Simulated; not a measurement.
GaSb:
```
CELL_PARAMETERS angstrom
      4.32838     0.00000     0.00000
     -2.16419     3.74849     0.00000
      0.00000     0.00000     7.12740
ATOMIC_POSITIONS crystal
  Ga 0.66667 0.33333 0.99966
  Ga 0.33333 0.66667 0.49966
  Sb 0.66667 0.33333 0.62554
  Sb 0.33333 0.66667 0.12554
```

This is the HSE06-relaxed structure.

All from HSE06 in a plane-wave PAW code, unless another level is named. Estimate the band gap.

0.70 eV (direct).

Give the valence-band maximum.

at Γ.

Space group P6_3mc (wurtzite). The cell is a constructed one: a structure type filled with these elements; the Crystallography Open Database copy checked does not list it. It is not the phase usual at ambient conditions (space group No. 216). Symmetry was held in the HSE06 relaxation; its stability against distortions is not shown here. The hybrid was solved on a coarse mesh, the path and, where they were found, the r²SCAN edge points; its band edges are the extreme levels among these. Scalar-relativistic: spin–orbit coupling is off unless named, which matters more the heavier the elements.

Potentials: the later of the program's two PAW sets.
